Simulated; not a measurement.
ZrMo₂:
```xyz
6
Lattice="0.0000 3.7975 3.7975 3.7975 0.0000 3.7975 3.7975 3.7975 0.0000" Properties=species:S:1:pos:R:3 pbc="T T T"
Zr     5.6963     5.6963     5.6963
Zr     3.7975     3.7975     3.7975
Mo     2.8481     0.9494     2.8481
Mo     0.9494     0.9494     0.9494
Mo     0.9494     2.8481     2.8481
Mo     2.8481     2.8481     0.9494
```

Relaxed with r²SCAN. Special points in fractions of this cell's reciprocal vectors: Γ (0.000, 0.000, 0.000); X (0.500, 0.000, 0.500); U (0.625, 0.250, 0.625); K (0.375, 0.375, 0.750); L (0.500, 0.500, 0.500); W (0.500, 0.250, 0.750).

Question: List the band energies nearest the Fermi level at these points for the unnamed program at the r²SCAN level (PAW).

Answer: In eV from the Fermi level; about four levels below and three above (degenerate sets whole), none deeper than 8.9 eV; points with the same levels are listed once.

```
k                          below                above
-  -----------------------------  -------------------
Γ        -2.51 -2.51 -0.55 -0.55       0.35 0.35 0.35
X        -1.08 -1.08 -0.51 -0.51  1.58 1.58 1.87 1.87
U        -1.23 -0.80 -0.54 -0.30       0.33 0.86 0.87
L  -1.31 -1.31 -0.94 -0.94 -0.77  1.49 1.49 1.62 1.62
W        -0.83 -0.83 -0.20 -0.20  0.77 0.77 2.48 2.48
```

Space group Fd-3m (cubic Laves (MgCu2 type)). The first step of the workflow began from a Materials Project structure, measured or hypothetical; the Crystallography Open Database files this formula in space group No. 227, but the cells were not matched. Whether it is the stable phase at ambient conditions was not checked. The r²SCAN relaxation kept the symmetry of its start; its stability against distortions is not shown here. No spin polarisation was allowed. Spin–orbit coupling is left out wherever it is not named.

Potentials: the later of the program's two PAW sets.
